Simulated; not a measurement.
CaF2:
```xyz
12
Lattice="5.9287 0.0000 0.0000 0.0000 3.5636 0.0000 0.0000 0.0000 6.9737" Properties=species:S:1:pos:R:3 pbc="T T T"
Ca     1.4772     0.8909     6.1988
Ca     4.4515     2.6727     0.7749
Ca     1.4871     2.6727     2.7119
Ca     4.4415     0.8909     4.2618
F      2.8391     0.8909     1.1477
F      3.0895     2.6727     5.8260
F      0.1252     2.6727     4.6345
F      5.8035     0.8909     2.3391
F      3.8103     2.6727     2.9716
F      2.1184     0.8909     4.0021
F      5.0827     0.8909     6.4585
F      0.8460     2.6727     0.5152
```

Relaxed with r²SCAN. Special points in fractions of this cell's reciprocal vectors: Γ (0.000, 0.000, 0.000); X (0.500, 0.000, 0.000); S (0.500, 0.500, 0.000); Y (0.000, 0.500, 0.000); Z (0.000, 0.000, 0.500); U (0.500, 0.000, 0.500); R (0.500, 0.500, 0.500); T (0.000, 0.500, 0.500).

**Question.** List the band energies nearest the valence-band maximum at these points for r²SCAN in a plane-wave PAW code.

**Answer.** In eV from the valence-band maximum; about four levels below and three above (degenerate sets whole), none deeper than 8.9 eV; points with the same levels are listed once.

```
k                    below                    above
-  -----------------------  -----------------------
Γ   -0.28 -0.08 -0.08 0.00           8.72 8.81 9.35
X  -0.33 -0.33 -0.12 -0.12      9.37 9.37 9.77 9.77
S  -0.26 -0.26 -0.26 -0.26  10.01 10.01 10.01 10.01
Y  -0.37 -0.37 -0.22 -0.22    9.71 9.71 10.08 10.08
Z  -0.26 -0.26 -0.16 -0.16      9.36 9.36 9.48 9.48
U  -0.33 -0.33 -0.17 -0.17      9.59 9.59 9.86 9.86
R  -0.24 -0.24 -0.24 -0.24  10.01 10.01 10.01 10.01
T  -0.32 -0.32 -0.23 -0.23      9.67 9.67 9.93 9.93
```

Space group Pnma. The first step of the workflow began from a Materials Project structure, measured or hypothetical; the Crystallography Open Database copy checked does not list it. It is not the phase usual at ambient conditions (space group No. 225). The cell was relaxed with r²SCAN under the symmetry of its start; its stability against distortions is not shown here.

Potentials: the earlier of the program's two PAW sets. The files were generated under PBE; for other functionals the program regenerates the frozen cores, and for LDA and PBEsol the local potential too.
